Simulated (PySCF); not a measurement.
A molecule has these computed properties:

dipole moment (B3LYP/def2-TZVPD, PySCF; gas phase, geometry PBE0-D3(BJ)/def2-TZVPD): 0.00 D
highest occupied level (PBE/def2-TZVPD, PySCF; gas phase, geometry PBE0-D3(BJ)/def2-TZVPD): -7.48 eV
orbital gap (PBE0/def2-TZVPD, PySCF; gas phase, geometry PBE-D3(BJ)/def2-TZVPD): 7.95 eV
orbital gap (PBE/def2-TZVPD, PySCF; gas phase, geometry PBE-D3(BJ)/def2-TZVPD): 5.83 eV
mean static polarisability (B3LYP/def2-TZVPD, PySCF; gas phase, geometry PBE-D3(BJ)/def2-TZVPD): 20.8 bohr³
highest occupied level (B3LYP/def2-TZVPD, PySCF; gas phase, geometry PBE-D3(BJ)/def2-TZVPD): -8.64 eV
dipole moment (PBE/def2-TZVPD, PySCF; gas phase, geometry PBE-D3(BJ)/def2-TZVPD): 0.00 D
orbital gap (PBE/def2-TZVPD, PySCF; gas phase, geometry PBE0-D3(BJ)/def2-TZVPD): 5.84 eV
highest occupied level (B3LYP/def2-TZVPD, PySCF; gas phase, geometry PBE0-D3(BJ)/def2-TZVPD): -8.65 eV

Task: Identify it.
(A) C2H5Be+ (SMILES [Be+][CH2]C)
(B) BeClI (SMILES [Cl][Be][I])
(C) H2Be (SMILES [BeH2])
(D) CH4Be (SMILES [BeH][CH3])

Result: C, H2Be (SMILES [BeH2]). The others differ: BeClI (SMILES [Cl][Be][I]) has dipole moment 0.42 D (B3LYP/def2-TZVPD, PySCF; gas phase, geometry B3LYP-D3(BJ)/def2-TZVP) and mean static polarisability 64.3 bohr³ (B3LYP/def2-TZVPD, PySCF; gas phase, geometry B3LYP-D3(BJ)/def2-TZVP); CH4Be (SMILES [BeH][CH3]) has dipole moment 0.57 D (B3LYP/def2-TZVPD, PySCF) and mean static polarisability 31.8 bohr³ (B3LYP/def2-TZVPD, PySCF; gas phase, geometry PBE0-D3(BJ)/def2-TZVPD); C2H5Be+ (SMILES [Be+][CH2]C) has mean static polarisability 45.0 bohr³ (B3LYP/def2-TZVPD, PySCF; gas phase, geometry PBE0-D3(BJ)/def2-TZVP) and orbital gap 4.21 eV (PBE0/def2-TZVPD, PySCF; gas phase, geometry B3LYP-D3(BJ)/def2-TZVP).
